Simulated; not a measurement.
SrTiO3:
```
CELL_PARAMETERS angstrom
      3.93640     0.00000     0.00000
      0.00000     3.93640     0.00000
      0.00000     0.00000     3.93640
ATOMIC_POSITIONS crystal
  Sr 0.50000 0.50000 0.50000
  Ti 0.00000 0.00000 0.00000
  O  0.50000 0.00000 0.00000
  O  0.00000 0.50000 0.00000
  O  0.00000 0.00000 0.50000
```

Relaxed with PBE.

Task: Give charges and volumes of the independent atoms from Bader basins, PBE (plane waves, PAW).

Result: 

| atom | Bader charge (e) | Bader volume (Å³) |
|---|---|---|
| Sr1 | +1.60 | 15.9 |
| Ti2 | +2.24 | 6.9 |
| O3 | -1.28 | 12.7 |

Space group Pm-3m (cubic perovskite). The cell was relaxed with PBE under the symmetry of its start. At this level the phase is dynamically unstable (imaginary phonons). No spin polarisation was allowed.

Potentials: the later of the program's two PAW sets.
